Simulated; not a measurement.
Monolayer NbB (hexagonal MBene M2B2-type, P6/mmm in the vacuum cell, 4 atoms) under equal strain ε along x and y, atoms relaxed, plane-wave PAW r²SCAN+D4. Strained cells keep size and symmetry, so buckling is not allowed; words on stability below refer to the unstrained layer.

```csv
ε (%),tension xx (N/m)
-4,?
-2,-6.98
0,0.00
2,5.58
4,10.54
```

### Question
Fit the shown tensions and predict the withheld one.

### Answer
A parabola gives σ = -0.12 + 316.0ε + (-1262)ε² N/m, whose slope estimates C11 + C12. At ε = -0.04 that is -14.78 N/m. The run itself gave -14.19 N/m.

The layer was typed in or built on a layer type; whether it exists free-standing was not checked. The cell was relaxed with r²SCAN+D4 under the symmetry of its start; its stability against distortions is not shown here. The run is not spin-polarised.

Potentials: the later of the program's two PAW sets.
